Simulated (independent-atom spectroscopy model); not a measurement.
Simulated without chemical shifts from Dirac-Slater cross sections, dipole angular factors and TPP-2M paths; analyser transmission is flat. The TPP-2M gap parameter is set to 0, which shortens the paths if the solid is an insulator. Listed are full shells bound by more than 14 eV, with kinetic energy above 150 eV and area above 1 % of the strongest (a doublet is listed only if both partners pass the cuts on binding and kinetic energy, and then whole if its stronger partner passes 1 %); Auger lines and the 2s levels of N, O and F are left out, and shallow levels are bands in real solids. Conditions: photon energy 1253.6 eV, 54.7° between source and analyser; density 9.526 g/cm³.

**Question.** Which composition gives this spectrum?

```
binding energy (eV)  relative intensity
               17.0                 1.9
               19.8                0.91
               32.1                16.3
               33.3                11.3
               57.2                 4.0
               74.2                 1.6
               83.9                43.8
               87.6                34.2
               95.6                21.4
              107.2                 1.7
              109.0                28.3
              153.2                 6.0
              206.5                10.3
              223.2                 4.8
              291.0                 3.9
              335.1                36.0
              353.2                23.9
              528.2               100.0
              537.5                68.2
              546.3                14.5
              642.7                 4.4
              762.1                 3.6
              766.4                38.4
              812.7                16.9
              883.8                56.4
              902.4                37.5
              940.0                 9.7
```

In this model the signal per atom, relative to the largest, is 1.00 for the peak at 883.8, 0.887 for the peak at 528.2, 0.776 for the peak at 83.9.

A. CeSb₂Au
B. CeSbAu
C. Ce₂SbAu₃
D. Ce₃Sb₃Au₂

**Answer.** A. Assignments: 17.0 Ce 5p3/2, 19.8 Ce 5p1/2, 32.1 Sb 4d5/2, 33.3 Sb 4d3/2, 57.2 Au 5p3/2, 74.2 Au 5p1/2, 83.9 Au 4f7/2, 87.6 Au 4f5/2, 95.6 Sb 4p, 107.2 Au 5s, 109.0 Ce 4d, 153.2 Sb 4s, 206.5 Ce 4p3/2, 223.2 Ce 4p1/2, 291.0 Ce 4s, 335.1 Au 4d5/2, 353.2 Au 4d3/2, 528.2 Sb 3d5/2, 537.5 Sb 3d3/2, 546.3 Au 4p3/2, 642.7 Au 4p1/2, 762.1 Au 4s, 766.4 Sb 3p3/2, 812.7 Sb 3p1/2, 883.8 Ce 3d5/2, 902.4 Ce 3d3/2, 940.0 Sb 3s. Intensity over signal per atom gives Ce 56.4/1.00 ≈ 56, Sb 100.0/0.887 ≈ 110, Au 43.8/0.776 ≈ 56, in the ratio 1 : 2 : 1.
